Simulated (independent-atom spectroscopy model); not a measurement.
Calculated for a thin film: kinematic factor at the mean atomic weight, Rutherford cross section in the laboratory frame with L'Ecuyer screening, area = atoms × cross section. Energy loss, isotope splitting and nuclear resonances are left out, resolution is ideal, and atoms about as light as the ion give no peak. Conditions: 1.5 MeV ⁴He ions, scattering angle 165°.

Q: Which composition gives this spectrum?

```
energy (keV)  relative intensity
        1284                55.8
        1314                72.0
        1341               100.0
```

In this model the signal per atom, relative to the largest, is 0.558 for the peak at 1284, 0.720 for the peak at 1314, 1.00 for the peak at 1341.

A. PrSnRu
B. PrSn₆Ru₄
C. Pr₂Sn₃Ru
D. Pr₂SnRu

A: A. Assignments: 1284 Ru, 1314 Sn, 1341 Pr. Intensity over signal per atom gives Ru 55.8/0.558 ≈ 100, Sn 72.0/0.720 ≈ 100, Pr 100.0/1.00 ≈ 100, in the ratio 1 : 1 : 1.
